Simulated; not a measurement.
TaAlB in space group Cmcm (No. 63; Al on 4c, B on 4c, Ta on 4c) under volume change, PBEsol (plane waves, PAW), shape and atoms relaxed at each volume.

```json
[
 {"V (Å³/atom)": "11.250", "E − E(relaxed) (meV/atom)": "74.1", "P (GPa)": "23.19"},
 {"V (Å³/atom)": "11.621", "E − E(relaxed) (meV/atom)": "31.1", "P (GPa)": "14.20"},
 {"V (Å³/atom)": "11.992", "E − E(relaxed) (meV/atom)": "?", "P (GPa)": "?"},
 {"V (Å³/atom)": "12.363", "E − E(relaxed) (meV/atom)": "0.0", "P (GPa)": "0.01"},
 {"V (Å³/atom)": "12.734", "E − E(relaxed) (meV/atom)": "6.6", "P (GPa)": "-5.51"},
 {"V (Å³/atom)": "13.105", "E − E(relaxed) (meV/atom)": "?", "P (GPa)": "?"},
 {"V (Å³/atom)": "13.476", "E − E(relaxed) (meV/atom)": "52.8", "P (GPa)": "-13.91"}
]
```

Question: Fill in the missing entries.

Answer: 
- 13.105, E − E(relaxed) (meV/atom): 24.8
- 13.105, P (GPa): -10.13
- 11.992, E − E(relaxed) (meV/atom): 7.4
- 11.992, P (GPa): 6.54

Question: What does a third-order Birch–Murnaghan fit give for V₀, B₀ and B′?

Answer: V₀ = 12.36 Å³/atom, B₀ = 198 GPa, B′ = 4.6.

The start of the workflow was typed in or built on a structure type; neither database checked (COD, Materials Project) lists it. Its standing as an ambient phase is unchecked. Symmetry was held in the PBEsol relaxation; whether a distortion lowers the energy is not shown. No spin polarisation was allowed. Spin–orbit coupling is left out wherever it is not named.

Potentials: the earlier of the program's two PAW sets. The files were generated under PBE; for other functionals the program regenerates the frozen cores, and for LDA and PBEsol the local potential too.
